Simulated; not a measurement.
PtS:
```cif
data_Pt2S2
_chemical_formula_sum 'Pt2 S2'
_space_group_name_H-M_alt 'P42/mmc'
_space_group_IT_number 131
_space_group_name_Hall '-P 4c 2'
_cell_length_a 3.50857
_cell_length_b 3.50857
_cell_length_c 6.05675
_cell_angle_alpha 90.000
_cell_angle_beta 90.000
_cell_angle_gamma 90.000
loop_
_atom_site_label
_atom_site_type_symbol
_atom_site_symmetry_multiplicity
_atom_site_Wyckoff_symbol
_atom_site_fract_x
_atom_site_fract_y
_atom_site_fract_z
_atom_site_occupancy
Pt1 Pt 2 c 0.00000 0.50000 0.00000 1
S1 S 2 e 0.00000 0.00000 0.25000 1
```

Relaxed at zero pressure with HSE06 (plane waves, PAW).

Problem. The volume is lowered by 3 % and shape and atoms relax at that volume. What pressure results, and how do the axes share the change?

Solution. 4.5 GPa; a -1.5 %, b -1.5 %, c -0.1 %; the energy rises by 8 meV/atom.

Problem. The gap sampled on the k-mesh is 1.82 eV before. And after?

Solution. 1.90 eV.

Problem. Give the new structure.

Solution. 
Space group P4₂/mmc (No. 131); a = 3.458 Å, b = 3.458 Å, c = 6.050 Å, α = 90.00°, β = 90.00°, γ = 90.00°

```
atom  site  symmetry       x       y       z
----  ----  --------  ------  ------  ------
Pt      2c      mmm.  0.0000  0.5000  0.0000
S       2e      -4m2  0.0000  0.0000  0.2500
```

The phase is kept; no other phase was compared at this pressure.

Space group P4_2/mmc. The cell is a constructed one: a structure type filled with these elements; the Crystallography Open Database files this formula in space group No. 131, but the cells were not matched. Its standing as an ambient phase is unchecked. The cell was relaxed with HSE06 under the symmetry of its start; whether a distortion lowers the energy is not shown. No spin polarisation was allowed. Spin–orbit coupling is left out wherever it is not named.

Potentials: the later of the program's two PAW sets.
